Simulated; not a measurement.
In the unnamed program at the PBE level (PAW), TiO₂ in the orthorhombic phase (Pnma; Ti on 4c, O on 4c, O on 4c) relaxes to a = 5.975 Å, b = 3.771 Å, c = 9.045 Å. O on 4c has 2 nearest neighbours from 1.78 Å (linear). Against the elements it lies at -3.02 eV/atom, with no fitted shifts.

The Kohn–Sham gap is 2.95 eV (indirect). HSE06 on the same cell gives 4.53 eV. Electrons at the band edge weigh 1.5, 1.7, 7.2 mₑ (principal values). The hole mass is 1.6, 5.9, 6.8 mₑ (principal values).

Born charges are Ti +5.42, O -2.73 to -2.69 e. The phonon dispersion is stable (no imaginary branch). Without the LO–TO term the highest mode at Γ lies at 981 cm⁻¹. Bader charges are Ti +2.24, O -1.17 to -1.07 e.

The first step of the workflow began from a Materials Project structure, measured or hypothetical; the Crystallography Open Database files this formula in space group No. 62, but the cells were not matched. It is not the phase usual at ambient conditions (space group No. 61, 136, 141). The PBE relaxation kept the symmetry of its start. The run is not spin-polarised. The references are the lowest solids computed at this level, not always the standard phases (solids in place of the gases).

Potentials: the later of the program's two PAW sets.
